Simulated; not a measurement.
ZnGa2O4:
```
CELL_PARAMETERS angstrom
      0.00000     4.16405     4.16405
      4.16405     0.00000     4.16405
      4.16405     4.16405     0.00000
ATOMIC_POSITIONS crystal
  Zn 0.00000 0.00000 0.00000
  Zn 0.25000 0.25000 0.25000
  Ga 0.62500 0.62500 0.12500
  Ga 0.62500 0.12500 0.62500
  Ga 0.62500 0.62500 0.62500
  Ga 0.12500 0.62500 0.62500
  O  0.38660 0.84020 0.38660
  O  0.86340 0.86340 0.86340
  O  0.84020 0.38660 0.38660
  O  0.86340 0.86340 0.40980
  O  0.38660 0.38660 0.84020
  O  0.40980 0.86340 0.86340
  O  0.38660 0.38660 0.38660
  O  0.86340 0.40980 0.86340
```

Relaxed with r²SCAN.

Map the valence electron density (e/Å³), cut off at 3 on the plane through (0.000, 0.000, 0.000) spanned by u = [1, 0, 0] and v = [-1, 1, 1] in lattice vectors, from DFT-r²SCAN with PAW potentials.

x is the fraction of u, y of v (the angle between them is 90°; rows are the nearest grid lines); atoms in the plane: Zn at (0.00, 0.00), Zn at (0.50, 0.25), Ga at (0.25, 0.62), Ga at (0.75, 0.62), O at (0.73, 0.86), O at (0.23, 0.39), O at (0.27, 0.86), O at (0.77, 0.39).
```
y \ x   0.000  0.103  0.172  0.276  0.379  0.448  0.552  0.621  0.724  0.828  0.897   1.00
------  -----  -----  -----  -----  -----  -----  -----  -----  -----  -----  -----  -----
1.00     3.00   1.88  0.301  0.175  0.093  0.060  0.060  0.093  0.175  0.301   1.88   3.00
0.925    1.69  0.596  0.962   2.84  0.747  0.219  0.219  0.748   2.84  0.961  0.596   1.69
0.850   0.116  0.340   1.90   3.00   1.68  0.336  0.335   1.68   3.00   1.90  0.339  0.116
0.775   0.047  0.142  0.475   1.20  0.410  0.143  0.143  0.410   1.20  0.475  0.142  0.047
0.700   0.102  0.202  0.661   1.44  0.294  0.148  0.147  0.294   1.45  0.659  0.202  0.102
0.625   0.202  0.471   3.00   3.00  0.716  0.234  0.234  0.718   3.00   3.00  0.472  0.202
0.550   0.131  0.231  0.684   1.44  0.265  0.120  0.120  0.265   1.44  0.684  0.231  0.131
0.450   0.131  0.514   1.83   2.03  0.272  0.078  0.078  0.272   2.03   1.83  0.514  0.131
0.375   0.202   1.09   3.00   3.00  0.560  0.233  0.233  0.559   3.00   3.00   1.09  0.202
0.300   0.102  0.293  0.758  0.888  0.683   3.00   3.00  0.683  0.886  0.760  0.293  0.102
0.225   0.047  0.052  0.067  0.116  0.892   3.00   3.00  0.890  0.116  0.067  0.052  0.047
0.150   0.117  0.072  0.040  0.040  0.171  0.433  0.433  0.171  0.040  0.040  0.073  0.117
0.0750   1.69  0.470  0.117  0.035  0.047  0.067  0.067  0.047  0.035  0.117  0.470   1.69
0.000    3.00   1.88  0.301  0.175  0.093  0.060  0.060  0.093  0.175  0.301   1.88   3.00
```

The density is the valence pseudo-density with augmentation charge, so density and ELF within about 1 Å of a nucleus are not all-electron values.

Space group Fd-3m (spinel). The cell was relaxed with r²SCAN under the symmetry of its start; of distortions, only those at the zone centre were tested.

Potentials: the later of the program's two PAW sets.
